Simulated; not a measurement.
GaCo:
```xyz
2
Lattice="2.8400 0.0000 0.0000 0.0000 2.8400 0.0000 0.0000 0.0000 2.8400" Properties=species:S:1:pos:R:3 pbc="T T T"
Co     0.0000     0.0000     0.0000
Ga     1.4200     1.4200     1.4200
```

Relaxed with PBEsol.

Problem. Decompose the optical modes at the zone centre into irreducible representations, and say which are infrared and Raman allowed.

Solution. Point group m-3m: Γ_opt = T1u. Infrared: T1u. Raman: none.

Problem. Assign frequencies (DFPT, plane-wave PAW PBEsol).

Solution. T1u 244 cm⁻¹.

Space group Pm-3m (CsCl type). The cell was relaxed with PBEsol under the symmetry of its start; of distortions, only those at the zone centre were tested. The workflow began spin-polarised and lost its moments. As this level gives no gap, phonon frequencies hold no LO–TO term and depend on the k-mesh and smearing (Fermi–Dirac, 0.1 eV here).

Potentials: the later of the program's two PAW sets.
